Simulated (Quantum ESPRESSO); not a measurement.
# Electric field gradients in RbAlF4 (changed cell)

```
CELL_PARAMETERS angstrom
      5.14203     0.00000     0.00000
      0.00000     5.14203     0.00000
      0.00000     0.00000     6.16228
ATOMIC_POSITIONS crystal
  Rb 0.50000 0.00000 0.50000
  Rb 0.00000 0.50000 0.50000
  Al 0.50000 0.50000 0.00000
  Al 0.00000 0.00000 0.00000
  F  0.50000 0.50000 0.28658
  F  0.50000 0.50000 0.71342
  F  0.00000 0.00000 0.71342
  F  0.00000 0.00000 0.28658
  F  0.20199 0.70199 0.00000
  F  0.79801 0.29801 0.00000
  F  0.29801 0.20199 0.00000
  F  0.70199 0.79801 0.00000
```
The cell was made here from a computed Materials Project entry: strained by -2 % along the unique axis and by +1 % across it, atoms relaxed (PBE without dispersion, pw.x of a modified build of Quantum ESPRESSO, symmetry kept). The parent is RbAlF4 in P4/mbm; whether this form has been observed was not checked. Stability against distortions was not tested.

Principal values are ordered |Vxx| ≤ |Vyy| ≤ |Vzz|, η = (Vxx − Vyy)/Vzz, and C_Q = eQVzz/h is given by its size. Cores are frozen. Against all-electron runs on small test molecules, this scheme's |Vzz| missed by −7 % on Al, −6 to +4 % (−29 % in KF) on F. Rb had no test against all-electron runs. Static lattice: thermal averaging is not included.

Quadrupole moments taken as inputs (sizes, barn, from the tables of PySCF and pymatgen): ⁸⁵Rb 0.276, ²⁷Al 0.1466.

Task: What do the calculations give at each independent site (field gradients by the PAW reconstruction of the field gradient on a scalar-relativistic PBE ground state (Quantum ESPRESSO, JTH datasets), 22.5 Ha, k-mesh 5×5×4 through Γ)?

Result: 
| site | site symmetry | Vzz (a.u.) | η_Q | ∣C_Q∣ (MHz) |
|---|---|---|---|---|
| Rb (atoms 1, 2) | mmm | 0.114 | 0.21 | 7.42 (⁸⁵Rb) |
| Al (atoms 3, 4) | 4/m | -0.327 | 0.00 | 11.3 (²⁷Al) |
| F1 (atoms 5, 6, 7, 8) | 4 | 0.618 | 0.00 | – |
| F2 (atoms 9, 10, 11, 12) | m2m | 1.190 | 0.10 | – |
